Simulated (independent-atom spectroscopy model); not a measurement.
**X-ray reflectivity of HfO₂ / SiC**

Simulated: specular X-ray reflectivity by Parratt recursion with Névot-Croce roughness and Henke factors; no beam divergence or background; θ is the grazing angle of incidence, not 2θ. Photon energy 8047.8 eV; layers from the top.

```csv
layer,density (g/cm³),thickness (nm),roughness of its top (nm)
HfO₂,9.09,7.75,0.95
SiC,3.21,substrate,0.9
```

```csv
θ (°),log₁₀ R
0.1,-0.02
0.15,-0.03
0.2,-0.04
0.25,-0.06
0.3,-0.18
0.35,-0.31
0.4,-0.50
0.45,-0.74
0.5,-1.06
0.55,-1.47
0.6,-1.98
0.65,-2.65
0.7,-3.13
0.75,-2.91
0.8,-2.74
0.85,-2.72
0.9,-2.79
0.95,-2.94
1,-3.17
1.05,-3.47
1.1,-3.87
1.15,-4.43
1.2,-5.04
1.25,-4.91
1.3,-4.64
1.35,-4.54
1.4,-4.55
1.45,-4.65
1.5,-4.82
1.55,-5.06
1.6,-5.38
1.65,-5.81
1.7,-6.44
1.75,-7.28
1.8,-6.97
1.85,-6.64
1.9,-6.54
1.95,-6.56
2,-6.67
2.05,-6.85
2.1,-7.11
2.15,-7.45
2.2,-7.90
2.25,-8.55
```

The reflectivity stays below one half from 0.35° on. Away from its ends the grid shows 3 minima deeper than 0.02 in log₁₀ R, and log₁₀ R is -8.6 at 2.25°.
